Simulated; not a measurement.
# Stress against strain in ZrB$_{2}$

```xyz
3
Lattice="3.1650 0.0000 0.0000 -1.5825 2.7410 0.0000 0.0000 0.0000 3.5200" Properties=species:S:1:pos:R:3 pbc="T T T"
Zr    0.0000    0.0000    0.0000
B     0.0000    1.8273    1.7600
B     1.5825    0.9137    1.7600
```

Atoms are numbered in the order listed.

The geometry is COD entry 1510856, unchecked; take it as a test cell.

Level of theory: DFT, LDA, all-electron LAPW, scalar-relativistic.

Numerical set-up: a Γ-centred 12×12×9 k mesh, Fermi–Dirac smearing of 0.05 eV, basis error target 1 meV/atom, no spin polarisation.

The strain is applied along the Cartesian axes of the cell as listed (the other components stay zero). Fractional coordinates are held (clamped ions).

σ is the change of stress from the unstrained cell, whose pressure is -7.28 GPa (positive in compression); in σ tension is positive, so slopes are stress–strain coefficients at that pressure. In a metal the k mesh adds noise.

Only quantities that a quadratic follows smoothly over the whole series are listed; rougher ones are left out.

| εxx = εyy | σzz (GPa) | σxx (GPa) |
| --- | --- | --- |
| -0.0300 | -7.84 | -20.75 |
| -0.0200 | -4.95 | -13.24 |
| -0.0100 | -2.34 | -6.34 |
| 0.0000 | 0.00 | 0.00 |
| 0.0200 | 4.06 | 11.08 |
| 0.0300 | 5.88 | 15.86 |

(1) Fit the series and read off the stiffness at zero strain.

(2) One run, at εxx = εyy = 0.0100, is withheld. Predict its row.

Answers

(1) Least-squares fits y = p0 + p1 x + p2 x² to the rows give σzz (GPa): p1 = 227, p2 = -1100; σxx (GPa): p1 = 609, p2 = -2700. So C13 + C23 = 227 GPa and C11 + C12 = 609 GPa, for these axes.

(2) The fits give 2.18, 5.83; the run gave 2.12, 5.80.

Run times: 7 timed runs behind this (inputs of 3 atoms) took 17 to 51 s of wall time each (median 18 s), on one thread of various Arm Neoverse processors. Launch command: `dft run input.yaml --threads 1 --pin off --max-ram 6144MiB --backend cpu --events-out ev --progress --plain --runs-dir out`. The hosts were shared, so the times are rough. The program was a development build.
